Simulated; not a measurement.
TiPbO₃ (cubic perovskite)

```xyz
5
Lattice="3.9664 0.0000 0.0000 0.0000 3.9664 0.0000 0.0000 0.0000 3.9664" Properties=species:S:1:pos:R:3 pbc="T T T"
Pb     0.0000     0.0000     0.0000
Ti     1.9832     1.9832     1.9832
O      0.0000     1.9832     1.9832
O      1.9832     1.9832     0.0000
O      1.9832     0.0000     1.9832
```

The slice is a {110} plane (indices of the conventional cell) through the point (0.500, 0.000, 0.500) (fractional), spanned by u = [100] and v = [011] in vectors of this cell: u (3.97 Å) and v (5.61 Å, at 90° to u). It covers one period; positions are fractions (u, v).

Method: PBE (plane waves to 420 eV, PAW, scalar-relativistic). k mesh 8×8×8. These are valence fields of a PAW run, semicore shells included where kept as valence: close to a nucleus they are smooth pseudo fields. Spin-orbit coupling is left out, though Pb is heavy. This is a high-temperature form of TiPbO3. TiPbO3 is run without spin polarisation. TiPbO3 was relaxed with its symmetry unable to fall.

**Question.** Sketch the density of the highest valence band (whole band, smooth part) on this plane as a map.

**Answer.** 
```
|++@@**::              ::**@@|
|++==::..              ..::==|
|....                      ..|
|                            |
|                            |
|                            |
|....                      ..|
|++==::..              ..::==|
|++@@**::              ::**@@|
|  @@@@::              ::@@@@|
|++@@**::              ::**@@|
|++==::..              ..::==|
|....                      ..|
|                            |
|                            |
|                            |
|....                      ..|
|++==::..              ..::==|
|++@@**::              ::**@@|
|  @@@@::              ::@@@@|
```
Scale: ten equal steps from 0.001 (start of ' ') to 0.248 (end of '@'), in the order ' .:-=+*#%@'. Values: density of the highest valence band (whole band, smooth part) in e/Å³. The map has 14 points along u (two characters each, u = 0 at the left) and 20 along v (v = 0 in the bottom row).
